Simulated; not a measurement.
Convex hull of Hf–Ru

Level of theory: DFT PBE, scalar-relativistic, plane waves, PAW. Settings: cutoff 420 eV, Γ-centred meshes spaced at most about 0.3 Å⁻¹, and about 0.25 Å⁻¹ or finer for metals (2π included), Gaussian smearing. No spin polarisation.

The zero of energy is the elements' standard structures at the same level; no fitted shifts are applied.

These are static total energies at zero pressure. These runs have no spin–orbit coupling, which can matter for Hf.

Database cells and invented structures were relaxed alike (other known phases may be missing); the table has the lowest at each composition. Materials Project cells can be hypothetical. The lowest database cell of Hf (-0.001) lies slightly below the reference, and the hull starts from that value.

```csv
phase,lowest structure,reached from,V (Å³/atom),ΔE_f (eV/atom),above hull (eV/atom),gap on mesh (eV)
Hf3Ru,P6_3/mmc (No. 194),Na3As type (P6_3/mmc),20.6,-0.075,0.309,0.00
Hf2Ru,Fm-3m (No. 225),CdF2 type (Fm-3m),21.6,-0.238,0.274,0.00
HfRu,Pm-3m (No. 221),a cell as deposited in COD,17.1,-0.767,0.000,0.00
HfRu2,Fd-3m (No. 227),cubic Laves (C15) type (Fd-3m),16.4,-0.341,0.171,0.00
HfRu3,Pm-3m (No. 221),a Materials Project cell,15.4,-0.171,0.213,0.00
HfRu5,F-43m (No. 216),random cell,15.5,0.131,0.387,0.00
```

On the hull of the phases computed: HfRu.

HfRu2 in this cell would release 171 meV/atom by parting into 33.3 % Ru + 66.7 % HfRu (shares of atoms). HfRu3 in this cell would release 213 meV/atom by parting into 50.0 % Ru + 50.0 % HfRu (shares of atoms). Hf2Ru in this cell would release 274 meV/atom by parting into 33.3 % Hf + 66.7 % HfRu (shares of atoms). Some candidate types were left out of the draw beforehand, so a known form may be missing.
